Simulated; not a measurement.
Ge:
```
CELL_PARAMETERS angstrom
      4.02077     0.00000     0.00000
     -2.01039     3.48209     0.00000
      0.00000     0.00000    13.20618
ATOMIC_POSITIONS crystal
  Ge 0.00000 0.00000 0.40685
  Ge 0.00000 0.00000 0.59315
  Ge 0.00000 0.00000 0.90685
  Ge 0.00000 0.00000 0.09315
  Ge 0.33333 0.66667 0.34410
  Ge 0.66667 0.33333 0.65590
  Ge 0.66667 0.33333 0.84410
  Ge 0.33333 0.66667 0.15590
```

Relaxed with PBE+D3(BJ). Special points in fractions of this cell's reciprocal vectors: Γ (0.000, 0.000, 0.000); M (0.500, 0.000, 0.000); K (0.333, 0.333, 0.000); A (0.000, 0.000, 0.500); L (0.500, 0.000, 0.500); H (0.333, 0.333, 0.500).

Question: List the band energies nearest the Fermi level at these points for DFT-PBE+D3(BJ) with PAW potentials.

Answer: In eV from the Fermi level; about four levels below and three above (degenerate sets whole), none deeper than 8.9 eV; points with the same levels are listed once.

```tsv
k	below	above
Γ	-0.84 -0.84 -0.16 -0.13	0.00 0.03 0.03
M	-2.38 -2.37 -1.80 -1.42	0.20 0.37 0.63
K	-3.42 -2.66 -2.66 -2.00	1.30 2.21 2.21
A	-0.30 -0.30 -0.30 -0.30	0.14 0.14 1.08 1.08
L	-2.56 -2.56 -1.76 -1.76	0.67 0.67 1.27 1.27
H	-2.80 -2.80 -2.43 -2.43	1.39 1.39 2.65 2.65
```

Space group P6_3/mmc. The first step of the workflow began from a Materials Project structure, measured or hypothetical; the Crystallography Open Database copy checked does not list it. It is not the phase usual at ambient conditions (space group No. 227). The PBE+D3(BJ) relaxation kept the symmetry of its start; whether a distortion lowers the energy is not shown. The Fermi level of a semimetal is unsure by some 0.05 eV on such meshes. Scalar-relativistic: spin–orbit coupling is off unless named, which matters more the heavier the elements.

Potentials: the later of the program's two PAW sets.
